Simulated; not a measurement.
Formation energies at 0 K from r²SCAN (plane waves, PAW), against the elements in the same set-up, with no fitted corrections:

```tsv
phase	ΔH_f (eV/atom)
Li2In, Cmcm (Li on 4c, Li on 4c, In on 4c)	-0.352
Li3In2, R-3m (Li on 3a, Li on 6c, In on 6c)	-0.373
LiIn3, Cu3Au type	-0.198
LiIn, Fd-3m (In on 8a, Li on 8b)	-0.354
```

Question: Is LiIn, Fd-3m (In on 8a, Li on 8b) stable against these phases and the elements?

Answer: The lowest competing mixture is 0.71 Li3In2 + 0.29 LiIn3 (fractions of atoms) at -0.323 eV/atom, so it lies 31 meV/atom below it and is stable within this set. The full set behind this holds at least three quarters of the ordered compounds of these elements in the selection from the Crystallography Open Database that was checked; others could change the result.

Standing as an ambient phase not checked: LiIn, Fd-3m (In on 8a, Li on 8b); Li2In, Cmcm (Li on 4c, Li on 4c, In on 4c); Li3In2, R-3m (Li on 3a, Li on 6c, In on 6c); LiIn3, Cu3Au type. Perhaps ordered models of mixed-site phases: Li2In, Cmcm (Li on 4c, Li on 4c, In on 4c). All cells were relaxed under the symmetry of their starts (and spin orders); stability against distortions was not tested throughout. Spin–orbit coupling is left out wherever it is not named.

Potentials: the later of the program's two PAW sets.

Formation energies count from the lowest solids of the elements computed at the same level, not from gases.
